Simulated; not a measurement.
# Structure search for Hf₃Co

The calculation used DFT PBE, scalar-relativistic, plane waves, PAW. Settings: cutoff 420 eV, Γ-centred meshes spaced at most about 0.3 Å⁻¹, and about 0.25 Å⁻¹ or finer for metals (2π included), Gaussian smearing. Spin is collinear in cells that carry moments; the others ran without spin or lost their moments.

Energies over the elements count from the elements' standard structures at the same level, with no fitted energy shifts.

Temperature and zero-point effects are left out. Only the structures computed here compete, so a lower one can exist. Spin–orbit coupling, which can matter for Hf, is left out. A magnetic state wasn't ruled out in cells without spin, among them Pm-3m at 19.1 Å³/atom, Pm-3m at 28.1 Å³/atom. Another magnetic order may lie lower.

Invented guesses were relaxed alike, and ends that match in structure, energy and magnetic state were merged. ΔE counts from the first row. Coordination counts all near atoms (those within 1.25 times the shortest distance at each site; a plus sign parts nearer from farther groups). The ends were matched against large subsets of the Crystallography Open Database and the Materials Project, so a missing match doesn't prove that a structure is unreported.

```tsv
#	reached from	type and space group	atoms	Å³/atom	coordination	ΔE (meV/atom)	gap on mesh (eV)	moments	in databases
1	Ti3Ir type (Pm-3n)	A15, Pm-3n (No. 223)	8	18.9	Hf 2+12, Co 12	0	0.00	none	no match
2	Cu3Au (L1_2) type (Pm-3m)	Cu3Au (L1_2), Pm-3m (No. 221)	4	19.1	Hf 12, Co 12	82	0.00	none	no match
3	BiF3 (D0_3) type (Fm-3m)	BiF3 (D0_3), Fm-3m (No. 225)	4	18.7	Hf 8+6, Co 8+6	94	0.00	parallel, 0.9 μB	no match
4	ReO3 type (Pm-3m)	ReO3, Pm-3m (No. 221)	4	28.1	Hf 2, Co 6	740	0.00	none	no match
```

The lowest: Space group Pm-3n (No. 223), cubic, a = 5.323 Å. Around Hf lie 2 Hf at 2.66 Å, 4 Co at 2.98 Å and 8 Hf at 3.26 Å; around Co lie 12 Hf at 2.98 Å. Its energy over the elements is +0.06 eV/atom. A positive value: parting into the elements would lower its energy. An observed structure of this formula, if there is one, may be missing.

```yaml
crystal:
  lattice:
    - [5.32321, 0.00000, 0.00000]
    - [0.00000, 5.32321, 0.00000]
    - [0.00000, 0.00000, 5.32321]
  atoms:
    - { symbol: Hf, position: [0.50000, 0.25000, 0.00000] }
    - { symbol: Hf, position: [0.50000, 0.75000, 0.00000] }
    - { symbol: Hf, position: [0.25000, 0.00000, 0.50000] }
    - { symbol: Hf, position: [0.75000, 0.00000, 0.50000] }
    - { symbol: Hf, position: [0.00000, 0.50000, 0.25000] }
    - { symbol: Hf, position: [0.00000, 0.50000, 0.75000] }
    - { symbol: Co, position: [0.50000, 0.50000, 0.50000] }
    - { symbol: Co, position: [0.00000, 0.00000, 0.00000] }
```

The second: Space group Pm-3m (No. 221), cubic, a = 4.240 Å. Around Hf lie 4 Co at 3.00 Å and 8 Hf at 3.00 Å; Co has 12 Hf at 3.00 Å. Counting all near atoms, the first has Hf 2+12, Co 12 and the second has Hf 12, Co 12. Cells relaxed within their symmetry can be saddle points. Some structure types and database cells were kept out of the candidates from the start, so a known form may be missing.
